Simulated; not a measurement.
ZrPbO₃:
```
CELL_PARAMETERS angstrom
      4.14129     0.00000     0.00000
      0.00000     4.14129     0.00000
      0.00000     0.00000     4.14129
ATOMIC_POSITIONS crystal
  Zr 0.00000 0.00000 0.00000
  Pb 0.50000 0.50000 0.50000
  O  0.50000 0.00000 0.00000
  O  0.00000 0.50000 0.00000
  O  0.00000 0.00000 0.50000
```

Tensor components refer to the Cartesian frame of this cell.

Problem. Give the high-frequency dielectric tensor and the Born effective charge tensors of the independent atoms from DFPT, DFT-PBEsol with PAW potentials.

Solution. 
ε∞:
```
6.96  0.00  0.00
0.00  6.96  0.00
0.00  0.00  6.96
```
Z* of atom 1 (Zr), rows: field, columns: displacement, in e:
```
5.92  0.00  0.00
0.00  5.92  0.00
0.00  0.00  5.92
```
Z* of atom 2 (Pb), rows: field, columns: displacement, in e:
```
3.92  0.00  0.00
0.00  3.92  0.00
0.00  0.00  3.92
```
Z* of atom 3 (O), rows: field, columns: displacement, in e:
```
-4.90   0.00   0.00
 0.00  -2.47   0.00
 0.00   0.00  -2.47
```

Space group Pm-3m (cubic perovskite). The workflow started from a Materials Project entry (that database holds measured and hypothetical structures alike); the Crystallography Open Database copy checked does not list it. COD files the formula under space group No. 38, 55, so this cell is another polymorph or a model. Its standing as an ambient phase is unchecked. The cell was relaxed with PBEsol under the symmetry of its start. At this level the phase is dynamically unstable (imaginary phonons). No spin polarisation was allowed. Spin–orbit coupling is left out wherever it is not named.

Potentials: the later of the program's two PAW sets.
